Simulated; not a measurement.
Consider the following.

LaB$_{2}$:
```xyz
3
Lattice="-1.9875 1.9875 3.4484 1.9875 -1.9875 3.4484 1.9875 1.9875 -3.4484" Properties=species:S:1:pos:R:3 pbc="T T T"
La     0.0000     0.0000     0.0000
B      0.0000     0.0000     2.6743
B      0.0000     0.0000     4.2225
```

This is the PBEsol-relaxed structure.

Question: All from PBEsol (plane waves, PAW), unless another level is named. Give the electronic character.

Answer: metallic (no gap).

Question: Predict the density of states at the Fermi level.

Answer: 0.51 states/eV per atom (mean over ±0.08 eV).

Question: Next, the formation energy from the elements (no fitted shifts)?

Answer: 52 kJ/mol of atoms.

Question: Next, the gap with spin–orbit coupling?

Answer: none (metallic).

Space group I4/mmm (MoSi2 or CaC2 type). The start of the workflow was typed in or built on a structure type; neither database checked (COD, Materials Project) lists it. Its standing as an ambient phase is unchecked. Symmetry was held in the PBEsol relaxation; its stability against distortions is not shown here. Its formation energy is positive at this level, so the cell may be metastable or incomplete. The references are the lowest solids computed at this level, not always the standard phases. Spin–orbit coupling is left out wherever it is not named.

Potentials: the earlier of the program's two PAW sets. The files were generated under PBE; for other functionals the program regenerates the frozen cores, and for LDA and PBEsol the local potential too.
